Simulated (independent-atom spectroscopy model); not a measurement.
Calculated by the mixture rule from the Elam, Ravel and Sieber tables (narrow beam).

Task: What fraction of a narrow beam of 20 keV photons passes 0.010 mm of Th₃Sb₂As₂ (density 9.355 g/cm³)?

Result: The formula mass is 1089 g/mol (xraylib weights).

```
element  atoms  mass fraction  μ/ρ (cm²/g)  product
     Th      3         0.6389        93.67    59.85
     Sb      2         0.2235        22.68    5.070
     As      2         0.1375        45.64    6.278
```

The sum is μ/ρ = 71.20 cm²/g, so μ = 666.0 cm⁻¹ and the transmission is exp(−μt) = 0.514.
